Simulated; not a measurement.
# Trajectory cell Cs8Pb8Br24 of cubic perovskite CsPbBr3

The calculation used DFT, PBEsol, PAW, plane waves.

Command:

```sh
dft run in.yaml --threads 2 --pin off --max-ram 61750MiB --runs-dir r --events-out ev --progress --plain --backend cuda --devices 0, --max-vram 37GiB
```

The input less its lattice and atoms:

```yaml
accuracy: low
kpoints:
  mp_grid: { grid: [1, 1, 1] }
hamiltonian:
  xc: pbesol
scf:
  occupations: { method: fermi_dirac, width: 0.1 }
md:
  ensemble: nvt_langevin
  timestep: 2.5
  n_steps: 240
  temperature: 700
  temperature_schedule: [{ n_steps: 120, end_temperature: 700 }, { n_steps: 120, end_temperature: 700 }]
  friction: 0.02
  initial_velocities: maxwell_boltzmann
  seed: 1
```

Start:

```xyz
40
Lattice="11.7986 0.0000 0.0000 0.0000 11.7986 0.0000 0.0000 0.0000 11.7986" Properties=species:S:1:pos:R:3 pbc="T T T"
Cs    0.0412    0.0399   11.7322
Cs    0.0323    0.0038    5.9339
Cs    0.0052    5.8965   11.7687
Cs    0.0048    5.8843    5.9093
Cs    5.8547    0.0041    0.0217
Cs    5.9103   11.7766    5.9035
Cs    5.8953    5.9109   11.7962
Cs    5.9279    5.9138    5.8917
Pb    2.9392    2.9763    2.9419
Pb    2.9380    2.9486    8.8515
Pb    2.9563    8.8761    2.9629
Pb    2.9509    8.8731    8.8372
Pb    8.8728    2.9479    2.9504
Pb    8.8466    2.9254    8.8579
Pb    8.8205    8.8388    2.9630
Pb    8.8713    8.8462    8.8374
Br    2.9591    2.9695   11.7625
Br    2.9446    2.9504    5.8707
Br    2.9668    8.8275   11.7698
Br    2.9459    8.8472    5.9025
Br    8.8322    2.9509    0.0223
Br    8.7972    2.9579    5.8911
Br    8.8628    8.9042    0.0124
Br    8.8534    8.8253    5.8794
Br   11.7907    2.9385    2.9533
Br    0.0127    2.9700    8.8687
Br   11.7939    8.8720    2.9109
Br   11.7820    8.8676    8.8627
Br    5.8849    2.9279    2.9446
Br    5.8965    2.9804    8.8625
Br    5.9335    8.8546    2.9526
Br    5.9456    8.8305    8.8330
Br    2.9468   11.7891    2.9242
Br    2.9111   11.7820    8.8659
Br    2.9087    5.8808    2.9437
Br    2.9312    5.8893    8.8446
Br    8.8477    0.0269    2.9723
Br    8.8593    0.0338    8.8707
Br    8.8500    5.8723    2.9676
Br    8.8370    5.8835    8.8209
```

Some of the steps:

```
step  free energy without the kinetic part, less step 0 (eV)  temperature (K)  largest force component (eV/Å)
   0                                                   0.000              682                            0.19
   5                                                   0.031              678                            0.33
  10                                                   0.166              797                            0.78
  15                                                   0.303              607                            1.13
  20                                                   0.261              694                            1.23
  25                                                   0.141              715                            1.11
  30                                                   0.036              780                            0.85
  35                                                  -0.009              657                            0.96
  40                                                   0.059              632                            1.07
  45                                                   0.087              585                            1.44
  50                                                   0.100              587                            2.00
  55                                                   0.117              661                            2.18
  60                                                   0.074              563                            1.87
  65                                                  -0.026              567                            1.19
  70                                                  -0.030              615                            1.11
  75                                                   0.007              702                            1.13
  80                                                   0.067              812                            1.07
  85                                                   0.114              773                            1.04
  90                                                   0.107              609                            1.02
  95                                                  -0.013              511                            0.93
 100                                                  -0.215              533                            0.92
 105                                                  -0.418              540                            1.11
 110                                                  -0.536              642                            1.04
 115                                                  -0.628              704                            0.83
 120                                                  -0.631              614                            0.98
 125                                                  -0.632              564                            0.96
 130                                                  -0.608              488                            0.87
 135                                                  -0.540              556                            1.01
 140                                                  -0.454              504                            1.42
 145                                                  -0.395              658                            1.59
 150                                                  -0.387              611                            1.44
 155                                                  -0.293              707                            1.22
 160                                                  -0.135              679                            1.22
 165                                                  -0.038              675                            1.19
 170                                                   0.028              645                            1.20
 175                                                   0.067              651                            1.22
 180                                                   0.033              757                            1.42
 185                                                   0.008              726                            1.70
 190                                                  -0.064              739                            1.82
 195                                                  -0.001              690                            1.64
 200                                                   0.060              675                            1.40
 205                                                   0.056              593                            1.11
 210                                                   0.075              672                            0.94
 215                                                   0.099              633                            0.87
 220                                                   0.182              583                            0.86
 225                                                   0.156              639                            0.99
 230                                                   0.050              663                            1.11
 235                                                  -0.024              741                            1.34
 240                                                   0.003              759                            1.31
```

Structure at step 120 of the program's count:

```xyz
40
Lattice="11.7986 0.0000 0.0000 0.0000 11.7986 0.0000 0.0000 0.0000 11.7986" Properties=species:S:1:pos:R:3 pbc="T T T"
Cs    0.0410   11.6725    0.3596
Cs    0.5841    0.3643    6.0993
Cs   11.4691    5.6578   11.7605
Cs   11.4353    6.2223    5.7945
Cs    5.7424   11.2877    0.0206
Cs    6.0305   11.2823    5.5705
Cs    5.8814    5.6992    0.0986
Cs    5.8584    5.8422    6.3788
Pb    3.3778    2.9483    3.0484
Pb    2.8372    2.8730    8.7128
Pb    2.9597    8.8229    2.9907
Pb    2.6779    8.7801    8.9588
Pb    9.1078    3.1165    3.1018
Pb    8.9223    2.7585    8.9853
Pb    8.9034    8.9180    2.9776
Pb    8.6763    8.7854    8.9560
Br    2.5643    2.9831   11.6842
Br    2.4571    3.5150    5.6865
Br    3.5500    8.6461   11.7231
Br    2.5964    8.3956    5.6817
Br    9.2409    2.4287   11.7012
Br    9.5457    3.6286    5.7510
Br    8.9259    9.0116    0.0688
Br    8.8773    8.2356    5.9436
Br   11.7482    2.4954    2.7863
Br    0.0141    3.3334    8.7045
Br    0.1835    9.2291    2.7097
Br   11.4678    8.6536    9.1921
Br    6.0672    3.0845    2.3390
Br    5.8189    3.3129    8.5430
Br    5.9527    7.8634    3.1819
Br    5.6811    8.7412    8.2049
Br    2.4696    0.1127    3.0683
Br    3.4470   11.7771    9.2542
Br    2.3785    5.9206    2.4352
Br    2.3681    5.6668    8.8455
Br    8.7087   11.7012    3.2188
Br    8.4782   11.6002    8.5720
Br    9.0710    5.8862    2.4002
Br    8.8547    5.6468    9.3293
```

End:

```
Cs Pb Br
1.0
    11.79862    0.00000    0.00000
     0.00000   11.79862    0.00000
     0.00000    0.00000   11.79862
Cs Pb Br
8 8 24
Direct
  0.98221 0.99926 0.04621
  0.05492 0.05062 0.50131
  0.99630 0.48066 0.97285
  0.97882 0.53405 0.51920
  0.52157 0.94143 0.00459
  0.48265 0.98841 0.44561
  0.45826 0.50490 0.01656
  0.49428 0.47924 0.53975
  0.28473 0.25503 0.26692
  0.25725 0.25308 0.76960
  0.24558 0.76316 0.27140
  0.24517 0.75242 0.76600
  0.77102 0.28966 0.23748
  0.75853 0.23274 0.75382
  0.72485 0.77398 0.27338
  0.74287 0.72988 0.76455
  0.21922 0.21004 0.01339
  0.21143 0.35408 0.48511
  0.29634 0.74873 0.00960
  0.22088 0.70454 0.50794
  0.71063 0.16819 0.99680
  0.78234 0.28902 0.49284
  0.80118 0.77174 0.00177
  0.77607 0.73869 0.50205
  0.99121 0.22110 0.21898
  0.03455 0.30514 0.70292
  0.98399 0.75674 0.23408
  0.98625 0.68544 0.76170
  0.50027 0.21615 0.20475
  0.50909 0.23514 0.69655
  0.47587 0.67599 0.27628
  0.48489 0.78379 0.68111
  0.20529 0.03510 0.28288
  0.25314 0.01086 0.81889
  0.19918 0.51350 0.18589
  0.25000 0.51349 0.79049
  0.69072 0.02322 0.26467
  0.71241 0.97230 0.70076
  0.78585 0.50900 0.15906
  0.77507 0.47815 0.76425
```

The run ended as planned.

Time: 3.6 min of wall time on one NVIDIA H100 with 2 processor threads, on a host shared with other runs; peak host memory 1.4 GiB.
